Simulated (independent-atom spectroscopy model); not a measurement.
Simulated microprobe data: single-scattering Monte Carlo (8000 tracks, Dirac elastic cross sections, Joy-Luo stopping), k-ratios against notional pure-element standards, absorption on the way out, no fluorescence or Coster-Kronig feeding. H to Be give no line.

Q: At 20 keV and take-off angle 40° a compound of density 6.171 g/cm³ gives the k-ratios Sr Lα 0.0356, Eu Lα 0.541, Se Lα 0.183. It holds only these elements. What is its simplest formula?

A: The composition follows by iterating the matrix correction: SrEu₄Se₅, with mass fractions Sr 8.0 %, Eu 55.8 %, Se 36.2 %. The matrix corrections, mass fraction over k-ratio, are Sr 2.26, Eu 1.03, Se 1.98; the escaping fractions of the generated X-rays are Sr 0.30, Eu 0.92, Se 0.31.

Run: 0.72 s of CPU time on 1 thread of Intel(R) Xeon(R) Processor @ 2.60GHz (shared host), peak memory 0.87 GiB. The time includes the standards where they had not yet been cached.
